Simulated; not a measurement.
Input and command of a plane-wave DFT calculation:

```yaml
crystal:
  lattice:
    - [3.3790994135, 0.0, 0.0]
    - [0.0, 3.3790994135, 0.0]
    - [0.0, 0.0, 27.4477485338]
  atoms:
    - { symbol: Sc, position: [0.5, 0.5, 0.3096793163] }
    - { symbol: Al, position: [0.0, 0.0, 0.3712344455] }
    - { symbol: Sc, position: [0.5, 0.5, 0.4327895747] }
    - { symbol: Al, position: [0.0, 0.0, 0.494676486] }
    - { symbol: Sc, position: [0.5, 0.5, 0.5569499507] }
    - { symbol: Al, position: [0.0, 0.0, 0.613335259] }
    - { symbol: Zn, position: [0.5, 0.5, 0.6636126068] }
basis:
  ecutwfc: 420
kpoints:
  mp_grid: { grid: [9, 9, 1] }
hamiltonian:
  xc: pbe
scf:
  occupations: { method: gaussian, width: 0.1 }
output:
  forces: true
  eigenvalues: true
  write_density: true
  write_potential: true
  elf: true
  volumetric_format: npy
relax:
  adjacent_minimum: "off"
  f_tol: 0.02
  max_steps: 25
  constraints: [{ sites: [0, 1, 2, 3, 4, 5] }, { site: 6, fix: xy }]
efield:
  axis: 3
  dipole_correction: true
  ramp_width: 0.04
```

```bash
dft run input.yaml --threads 1 --pin off --max-ram 2560MiB --backend cpu --events-out ev --progress --plain --runs-dir out
```

Processor: AMD EPYC 7R43 64-Core Processor (Zen 3), 1 thread, on a host shared with other jobs.

Question: Estimate time, memory and problem size.

Answer: About 45 s on 1 thread of AMD EPYC 7R43 64-Core Processor (Zen 3) (shared host), peak memory 0.59 GiB. It solves 34 bands at 15 k points (the mesh reduced by the symmetry that the task leaves, which can be less than the crystal's) with about 6131 plane waves, in 21 SCF iterations over 3 ionic steps.
